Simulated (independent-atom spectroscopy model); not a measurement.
Simulated for a thin foil from relativistic binary-encounter-Bethe cross sections with tabulated yields, Coster-Kronig feeding and branching; no absorption or detector response. Only a fixed set of main lines is modelled (Kα, Kβ; from Sc Lℓ, Lη, Lα, Lβ1-4,6,15, Lγ1-3; from Gd Mα and Mβ, which are rough), and Siegbahn partners within 80 eV are merged at their weighted mean. Lines under 0.5 % are left out. Conditions: 300 keV beam, spectrum up to 20 keV.

Question: Every element of the compound shows at least one peak. Which elements are present, and in what ratio?

```
energy (keV)  relative intensity
       1.740                18.1
       1.836                0.50
       2.050               100.0
       2.127                46.6
       4.289                0.80
       4.838                20.5
       5.263                 9.1
       5.276                 1.4
       5.363                 2.1
       5.613                 3.3
       6.054                 1.5
       6.335                0.82
       8.266                 3.4
       9.362                 7.0
       9.443                61.5
       9.975                0.68
      10.840                0.83
      10.854                 3.3
      11.071                25.3
      11.235                 3.9
      11.248                12.6
      12.942                 4.9
      13.273                0.83
      13.361                 1.0
```

In this model the signal per atom, relative to the largest, is 0.543 for the peak at 1.740, 1.00 for the peak at 2.050, 0.615 for the peak at 4.838.

Answer: CeSiPt₃. Assignments: 1.740 Si Kα1,2, 1.836 Si Kβ1,3, 2.050 Pt Mα1,2, 2.127 Pt Mβ, 4.289 Ce Lℓ, 4.838 Ce Lα1,2, 5.263 Ce Lβ1, 5.276 Ce Lβ4, 5.363 Ce Lβ3, 5.613 Ce Lβ2,15, 6.054 Ce Lγ1, 6.335 Ce Lγ2,3, 8.266 Pt Lℓ, 9.362 Pt Lα2, 9.443 Pt Lα1, 9.975 Pt Lη, 10.840 Pt Lβ6, 10.854 Pt Lβ4, 11.071 Pt Lβ1, 11.235 Pt Lβ3, 11.248 Pt Lβ2,15, 12.942 Pt Lγ1, 13.273 Pt Lγ2, 13.361 Pt Lγ3. Intensity over signal per atom gives Si 18.1/0.543 ≈ 33, Pt 100.0/1.00 ≈ 100, Ce 20.5/0.615 ≈ 33, in the ratio 1 : 3 : 1.
